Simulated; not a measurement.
Cr3CdN and its competing phases

Theory: DFT PBE, scalar-relativistic, plane waves, PAW. All cells share a 420 eV cutoff and Γ-centred k meshes spaced at most about 0.3 Å⁻¹ (about 0.25 or finer for metals, 2π included). No spin polarisation.

Formation energies are uncorrected and refer to the elements' standard structures at the same level (N₂ as a molecule).

All energies are static (0 K, no zero-point motion).

The competitors are the elements and 2 reference phases of this chemical system (from databases or known types: Cr2N, CrN), relaxed at the same level; other known phases may be missing.

The candidate was reached from: LaCuO3 type (Pm-3m).

```cif
data_structure
_symmetry_space_group_name_H-M 'Pm-3m'
_symmetry_Int_Tables_number 221
_cell_length_a 3.9045
_cell_length_b 3.9045
_cell_length_c 3.9045
_cell_angle_alpha 90.000
_cell_angle_beta 90.000
_cell_angle_gamma 90.000
_cell_volume 59.53
loop_
_atom_site_label
_atom_site_type_symbol
_atom_site_symmetry_multiplicity
_atom_site_Wyckoff_symbol
_atom_site_fract_x
_atom_site_fract_y
_atom_site_fract_z
_atom_site_occupancy
Cr1 Cr 3 d 0.50000 0.00000 0.00000 1
Cd1 Cd 1 b 0.50000 0.50000 0.50000 1
N1 N 1 a 0.00000 0.00000 0.00000 1
```

**Question.** Where does it stand against these competitors?

**Answer.** Not stable. Its formation energy is 0.043 eV/atom. The lowest competing mixture at this composition is this:

```
phase      space group   source  share of atoms  ΔE_f (eV/atom)
   Cr                -  element          0.2000         -0.0003
   Cd                -  element          0.2000         -0.0026
 Cr2N  P-31m (No. 162)      COD          0.6000          -0.386
```

The lowest database cells of Cr (-0.0003) and Cd (-0.0026) lie slightly below the reference, hence the non-zero entries.

The mixture lies at -0.232 eV/atom, and the candidate lies 0.28 eV/atom above it. The candidate matches no cell in the subsets of the Crystallography Open Database and the Materials Project at hand. The margin is far too high for a likely synthesis. It has the antiperovskite type.
